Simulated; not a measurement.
An input:

Input:
```yaml
crystal:
  lattice:
    - [2.9970040114, 0.0, 0.0]
    - [0.0, 2.9970040114, 0.0]
    - [0.0, 0.0, 2.9970040114]
  atoms:
    - { symbol: Al, position: [0.0, 0.0, 0.0] }
    - { symbol: Os, position: [0.5, 0.5, 0.5] }
kpoints:
  mp_grid: { grid: [14, 14, 14] }
  band_path:
    path:
      - [[0.0, 0.0, 0.0], [0.0, 0.5, 0.0], [0.5, 0.5, 0.0], [0.0, 0.0, 0.0], [0.5, 0.5, 0.5], [0.0, 0.5, 0.0]]  # Γ-X-M-Γ-R-X
      - [[0.5, 0.5, 0.5], [0.5, 0.5, 0.0]]  # R-M
    npoints: 18
hamiltonian:
  xc: r2scan
  pseudopotentials: { kind: paw }
scf:
  n_extra_bands: 8
  convergence: { dr2_threshold: 0.0000000001 }
  occupations: { method: gaussian, width: 0.1 }
checkpoint: { write: metal.run }
output:
  forces: true
  stress: true
  eigenvalues: true
  cutoff_correction: 700 eV
  dos:
    e_range: [-15.0, 12.0]
    de: 0.05
    nscf_kmesh: { grid: [21, 21, 21] }
    projected: { site_lists: { cell: [Al, Os] } }
```

**Question.** How many symmetry operations and irreducible k-points will the run report?

**Answer.** 48 operations, 120 of 2744 k-points.

**Question.** With a cutoff of 500 eV, how many plane waves at Γ?

**Answer.** 691.

It took about 13 core-seconds (a rough figure) on shared server cores.

Space group Pm-3m (CsCl type). The first step of the workflow began from a Materials Project structure, measured or hypothetical; the Crystallography Open Database copy checked does not list it. With Al and Os taken as one species the cell has the higher symmetry Im-3m, so it may be an ordered model of a mixed-site phase. Its standing as an ambient phase is unchecked. Symmetry was held in the r²SCAN relaxation; of distortions, only those at the zone centre were tested. No spin polarisation was allowed. Scalar-relativistic: spin–orbit coupling is off unless named, which matters more the heavier the elements.

Potentials: the later of the program's two PAW sets.

The program is a plane-wave DFT code.
